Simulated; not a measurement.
## Li$_{3}$Si$_{3}$Ag$_{2}$ single point

The input, for the program (plane waves, PAW):

```yaml
crystal:
  lattice:
    - [6.056689, 0.0, 0.0]
    - [0.0, 6.056689, 0.0]
    - [0.0, 0.0, 6.099888]
  atoms:
    - { symbol: Li, position: [0.75, 0.25, 0.25] }
    - { symbol: Li, position: [0.25, 0.75, 0.75] }
    - { symbol: Ag, position: [0.0, 0.0, 0.0] }
    - { symbol: Ag, position: [0.5, 0.0, 0.5] }
    - { symbol: Ag, position: [0.5, 0.5, 0.0] }
    - { symbol: Ag, position: [0.0, 0.5, 0.5] }
    - { symbol: Si, position: [0.25, 0.25, 0.25] }
    - { symbol: Si, position: [0.25, 0.25, 0.75] }
    - { symbol: Si, position: [0.75, 0.75, 0.75] }
    - { symbol: Si, position: [0.75, 0.75, 0.25] }
    - { symbol: Li, position: [0.0, 0.0, 0.5] }
    - { symbol: Li, position: [0.5, 0.0, 0.0] }
    - { symbol: Li, position: [0.5, 0.5, 0.5] }
    - { symbol: Li, position: [0.0, 0.5, 0.0] }
    - { symbol: Si, position: [0.25, 0.75, 0.25] }
    - { symbol: Si, position: [0.75, 0.25, 0.75] }
  symmetry: { tolerance: 0.0003 }
kpoints:
  mp_grid: { grid: [6, 6, 6], shift: [0, 0, 0] }
magnetization:
  spin_polarized: false
scf:
  occupations: { method: fermi_dirac }
  lower_state_search: "off"
  max_iter: 200
hamiltonian:
  pseudopotentials: { kind: paw }
  xc: lda
basis:
  ecutwfc: 420
  fft_grid_basis: typed
output:
  forces: true
  stress: true
  eigenvalues: true
  populations: true
  elf: true
  write_potential: true
  volumetric_format: npy
  dos:
    e_range: [-12, 8]
    de: 0.05
    projected: { site_lists: { Ag: [Ag], Li: [Li], Si: [Si] } }
checkpoint:
  read: saved_state
```

Command:

```sh
dft run input.yaml --threads 1 --pin off --max-ram 2560MiB --backend cpu --events-out ev --progress --plain --runs-dir out
```

The saved state is an earlier solution for the same cell, perhaps on another mesh. 

Output (shortened):

```
Pseudopotentials: kind: paw
Pseudopotential: Li, paw, valence charge 3, recommended cutoff 420 eV (normal), Li.paw
Pseudopotential: Ag, paw, valence charge 19, recommended cutoff 420 eV (normal), Ag.paw
Pseudopotential: Si, paw, valence charge 4, recommended cutoff 420 eV (normal), Si.paw
Functional definition: SPW92
  exchange = slater_x
  correlation = pw_c
Crystal: 16 atoms, lattice volume = 223.765 Å³
Basis set: ecut = 420 eV, 4385 PW (Γ)
Bands: 75, of which v1, the nominal top of the filled ones, is band 59 counted from 1 (58 counted from 0)
Symmetry: 16 space group operations
Space group: P42/nnm (ITA 134), of the structure as read, at distance tolerance 1.8e-3 Å
k-points: 40 of 216
Initial density: read from a saved state, or passed on in memory by an earlier SCF of this step, an earlier step, the calling program or the single point that the run made first
Functional: x = slater, c = lda
SCF iter   1: F=—  Δρ=1.74e-3  dr2=6.86e-3
SCF iter   2: F=—  Δρ=7.04e-4  dr2=1.67e-3
SCF iter   3: F=—  Δρ=3.54e-4  dr2=5.46e-4
SCF iter   4: F=—  Δρ=1.11e-4  dr2=3.80e-5
SCF iter   5: F=—  Δρ=5.15e-5  dr2=5.88e-6
SCF iter   6: F=-34696.0822 eV  Δρ=6.26e-6  dr2=9.47e-8
Free energy (F): -34696.0822 eV
Harris-Foulkes:  -34696.0822 eV  (|F-HF|=5.55e-8)
Internal energy: -34695.9230 eV  (E = F + TS)
E sigma→0 (E₀):  -34696.0026 eV
Entropy (-TS):   -0.1591 eV (-9.946 meV/atom)
Fermi energy:    10.8616 eV
--- Per-component energies (eV) ---
  E_band       = -1795.5792
  E_kinetic    = 2489.5518
  E_local      = -13652.2468  (includes V_loc(G=0)·N_el)
  E_nonlocal   = 299.5158
  E_hartree    = 6053.7333
  E_xc         = -1138.2354
  E_vxc        = -1318.3716  (∫ρ·V_xc dr)
  E_paw        = -18097.4015  (= ΣΔE_a)
  E_vpaw       = -1721.5273  (= ΣTr[D̂ρ^β])
  E_aug_tail   = 0.0012  (compensation charges beyond the density's cutoff)
  E_ewald      = -10654.2466
  E_core_change = 3.4052  (= ΣΔE_core)
  E_smearing   = -0.1591  (= −TS)
--- Stress (GPa, compression-positive) ---
        1.1411       0.0000       0.0000
        0.0000       1.1411       0.0000
        0.0000       0.0000       1.1016
  P = ⅓ Tr σ = 1.1280 GPa (11.280 kbar)
--- Löwdin populations: 16 sites ---
  site symbol       q [e]
     0     Li      2.4753
     1     Li      2.4753
     2     Ag     18.3504
     3     Ag     18.3504
     4     Ag     18.3504
     5     Ag     18.3504
     6     Si      4.7909
     7     Si      4.7909
     8     Si      4.7909
     9     Si      4.7909
    10     Li      2.3732
    11     Li      2.3732
    12     Li      2.3732
    13     Li      2.3732
    14     Si      4.7809
    15     Si      4.7809
  spilling = 0.0121 (of n_electrons = 118.0000)
```

Origin: a known structure type with other elements, at an estimated volume, so it need not be a known compound.

It took 82 s on 1 thread of Intel(R) Xeon(R) Platinum 8375C CPU @ 2.90GHz (Ice Lake) (shared host), peak memory 0.78 GiB, starting from a saved density.
